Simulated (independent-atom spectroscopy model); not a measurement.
**Microprobe k-ratios of Hg₄Pt**

Material: Hg₄Pt, density 13.995 g/cm³ (from a cell in the Crystallography Open Database). k-ratios are calculated against notional pure-element standards by Monte Carlo with 8000 tracks; absorption is included, secondary fluorescence is not, and H to Be give no line.

Beam 20 keV at normal incidence, take-off angle 40°.

```tsv
line	mass share (%)	k-ratio	k / mass fraction	escaping fraction	mean depth (nm)
Hg Mα	80.4	0.739	0.92	0.62	210
Pt Mα	19.6	0.191	0.98	0.64	210
```

Run: 0.73 s of CPU time on 1 thread of Intel(R) Xeon(R) Processor @ 2.60GHz (shared host), peak memory 0.87 GiB. The time includes the standards where they had not yet been cached.
